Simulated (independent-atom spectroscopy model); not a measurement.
X-ray reflectivity of SrTiO₃ / Sc / GaAs

Calculated: specular X-ray reflectivity by Parratt recursion with Névot-Croce roughness and Henke factors; no beam divergence or background; θ is the grazing angle of incidence, not 2θ. Photon energy 17479.3 eV; layers from the top.

| layer | density (g/cm³) | thickness (nm) | roughness of its top (nm) |
| --- | --- | --- | --- |
| SrTiO₃ | 4.96 | 2.64 | 0.66 |
| Sc | 2.67 | 10.8 | 0.66 |
| GaAs | 5.32 | substrate | 0.94 |

| θ (°) | log₁₀ R |
| --- | --- |
| 0.08 | -0.03 |
| 0.11 | -0.07 |
| 0.14 | -0.56 |
| 0.17 | -0.90 |
| 0.2 | -1.37 |
| 0.23 | -2.18 |
| 0.26 | -2.37 |
| 0.29 | -2.12 |
| 0.32 | -2.19 |
| 0.35 | -2.51 |
| 0.38 | -2.98 |
| 0.41 | -3.15 |
| 0.44 | -3.07 |
| 0.47 | -3.15 |
| 0.5 | -3.43 |
| 0.53 | -3.85 |
| 0.56 | -4.14 |
| 0.59 | -4.15 |
| 0.62 | -4.24 |
| 0.65 | -4.54 |
| 0.68 | -5.04 |
| 0.71 | -5.42 |
| 0.74 | -5.39 |
| 0.77 | -5.49 |
| 0.8 | -5.81 |
| 0.83 | -6.12 |
| 0.86 | -6.02 |
| 0.89 | -5.93 |
| 0.92 | -5.99 |
| 0.95 | -6.14 |
| 0.98 | -6.25 |
| 1.01 | -6.30 |
| 1.04 | -6.36 |
| 1.07 | -6.48 |
| 1.1 | -6.64 |
| 1.13 | -6.81 |
| 1.16 | -6.96 |
| 1.19 | -7.12 |
| 1.22 | -7.30 |
| 1.25 | -7.51 |
| 1.28 | -7.74 |
| 1.31 | -7.97 |
| 1.34 | -8.21 |
| 1.37 | -8.47 |
| 1.4 | -8.75 |

The reflectivity stays below one half from 0.14° on. Away from its ends the grid shows 4 minima deeper than 0.02 in log₁₀ R, and log₁₀ R is -8.7 at 1.4°.
